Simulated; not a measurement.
An input:

Input:
```yaml
crystal:
  lattice:
    - [-1.6146732556, 1.6146732556, 3.9332159375]
    - [1.6146732556, -1.6146732556, 3.9332159375]
    - [1.6146732556, 1.6146732556, -3.9332159375]
  atoms:
    - { symbol: Si, position: [0.3346069458, 0.3346069458, 0.0] }
    - { symbol: Si, position: [0.6653930542, 0.6653930542, 0.0] }
    - { symbol: W, position: [0.0, 0.0, 0.0] }
kpoints:
  mp_grid: { grid: [18, 18, 18] }
basis: { xc_grid: 2 }
hamiltonian:
  xc: pbe
  pseudopotentials: { kind: paw }
scf:
  occupations: { method: gaussian, width: 0.05 }
relax:
  f_tol: 0.01
  max_steps: 60
  cell: { stress_tol: 0.015 }
output: { eigenvalues: true }
```

How many symmetry operations and irreducible k-points will the run report?

16 operations, 480 of 5832 k-points.

With a cutoff of 420 eV, how many plane waves at Γ?

793.

It took around 70 core-seconds (rough) on shared server cores.

Space group I4/mmm (MoSi2 or CaC2 type). The cell was relaxed with PBE under the symmetry of its start. No spin polarisation was allowed. Spin–orbit coupling is left out wherever it is not named.

Potentials: the later of the program's two PAW sets.

The program is a plane-wave DFT code.
